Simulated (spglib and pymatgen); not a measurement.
Space group P2₁/c (No. 14); a = 4.4907 Å, b = 10.3767 Å, c = 12.8293 Å, α = 90.00°, β = 110.03°, γ = 90.00°

| atom | site | symmetry | x | y | z |
|---|---|---|---|---|---|
| As | 4e | 1 | 0.3803 | 0.1974 | 0.2634 |
| As | 4e | 1 | 0.1088 | 0.3219 | 0.4849 |
| Se | 4e | 1 | 0.1311 | 0.6242 | 0.0991 |
| Se | 4e | 1 | 0.3143 | 0.4004 | 0.3442 |
| Se | 4e | 1 | 0.5486 | 0.2936 | 0.1196 |

**Question.** Expand the sites to the full conventional cell.

**Answer.** 20 atoms, in fractional coordinates:

```
atom       x       y       z
----  ------  ------  ------
As    0.3803  0.1974  0.2634
As    0.3803  0.3026  0.7634
As    0.6197  0.6974  0.2366
As    0.6197  0.8026  0.7366
As    0.1088  0.1781  0.9849
As    0.1088  0.3219  0.4849
As    0.8912  0.6781  0.5151
As    0.8912  0.8219  0.0151
Se    0.1311  0.6242  0.0991
Se    0.1311  0.8758  0.5991
Se    0.8689  0.1242  0.4009
Se    0.8689  0.3758  0.9009
Se    0.3143  0.0996  0.8442
Se    0.3143  0.4004  0.3442
Se    0.6857  0.5996  0.6558
Se    0.6857  0.9004  0.1558
Se    0.4514  0.7064  0.8804
Se    0.4514  0.7936  0.3804
Se    0.5486  0.2064  0.6196
Se    0.5486  0.2936  0.1196
```

Coordinates from mp-909 of the Materials Project (computed, not measured). By spglib and pymatgen, symprec 0.01 Å.
